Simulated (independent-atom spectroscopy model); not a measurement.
Simulated ion backscattering from a thin film (Rutherford cross sections with L'Ecuyer screening, mean atomic weights, no energy loss or resonances); ideal resolution, and atoms about as light as the ion give no peak. Conditions: 2.3 MeV ⁴He ions, scattering angle 165°.

Question: Which composition gives this spectrum?

| energy (keV) | relative intensity |
| --- | --- |
| 842 | 1.8 |
| 1473 | 6.6 |
| 1889 | 9.4 |
| 2054 | 100.0 |

In this model the signal per atom, relative to the largest, is 0.0176 for the peak at 842, 0.0876 for the peak at 1473, 0.378 for the peak at 1889, 1.00 for the peak at 2054.

A. La₂BrClO₂
B. La₂Br₂Cl₅O₅
C. La₄Br₃ClO₄
D. La₄BrCl₃O₄

Answer: D. Assignments: 842 O, 1473 Cl, 1889 Br, 2054 La. Intensity over signal per atom gives O 1.8/0.0176 ≈ 100, Cl 6.6/0.0876 ≈ 75, Br 9.4/0.378 ≈ 25, La 100.0/1.00 ≈ 100, in the ratio 4 : 3 : 1 : 4.
